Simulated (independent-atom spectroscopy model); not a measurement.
# Al₂Si₂O₇: X-ray fluorescence

Material: Al₂Si₂O₇, density 3.197 g/cm³ (from a DFT-relaxed cell). Calculated with the Sherman equation for a thick sample under monochromatic light: primary fluorescence only, ideal detector. Only a fixed set of main lines is modelled (Kα, Kβ; from Sc Lℓ, Lη, Lα, Lβ1-4,6,15, Lγ1-3; from Gd Mα and Mβ, which are rough), and Siegbahn partners within 80 eV are merged at their weighted mean. Lines under 1 keV or 0.3 % are left out.

Conditions: 17.479 keV photons, incidence 45°, take-off 45° from the surface.

| energy (keV) | assignment | relative intensity | depth (μm) |
| --- | --- | --- | --- |
| 1.487 | Al Kα1,2 | 75.1 | 2.1 |
| 1.554 | Al Kβ1,3 | 1.1 | 2.4 |
| 1.740 | Si Kα1,2 | 100.0 | 1.6 |
| 1.836 | Si Kβ1,3 | 3.2 | 1.8 |

The depth is the 1/e sampling depth of each line in this geometry.

No peak is listed for O: its lines are not excited, lie outside the range or fall under the cut.
